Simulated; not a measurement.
Ce:
```
CELL_PARAMETERS angstrom
      0.00000     2.33093     2.33093
      2.33093     0.00000     2.33093
      2.33093     2.33093     0.00000
ATOMIC_POSITIONS crystal
  Ce 0.00000 0.00000 0.00000
```

Relaxed with r²SCAN. Special points in fractions of this cell's reciprocal vectors: Γ (0.000, 0.000, 0.000); X (0.500, 0.000, 0.500); U (0.625, 0.250, 0.625); K (0.375, 0.375, 0.750); L (0.500, 0.500, 0.500); W (0.500, 0.250, 0.750).

Task: List the band energies nearest the Fermi level at these points for DFT-r²SCAN with PAW potentials.

Result: In eV from the Fermi level; about four levels below and three above (degenerate sets whole), none deeper than 8.9 eV; points with the same levels are listed once.

| k | below | above |
|---|---|---|
| Γ | -2.81 -0.39 | 0.41 0.41 0.41 |
| X | -3.33 -2.66 | 0.71 0.76 0.81 0.81 |
| U | -2.47 -0.58 | 0.60 0.67 0.71 |
| L | -2.31 -0.21 | 0.63 0.63 0.75 |
| W | -1.49 | 0.01 0.01 0.36 |

Space group Fm-3m (fcc (Cu type)). Symmetry was held in the r²SCAN relaxation. The workflow began spin-polarised and lost its moments. The volume lies over 15 % below that of the usual cell of this phase: another minimum, or an error of the functional. The 4f shell is in the valence. No Hubbard U is applied. Scalar-relativistic: spin–orbit coupling is off unless named, which matters more the heavier the elements.

Potentials: the later of the program's two PAW sets.
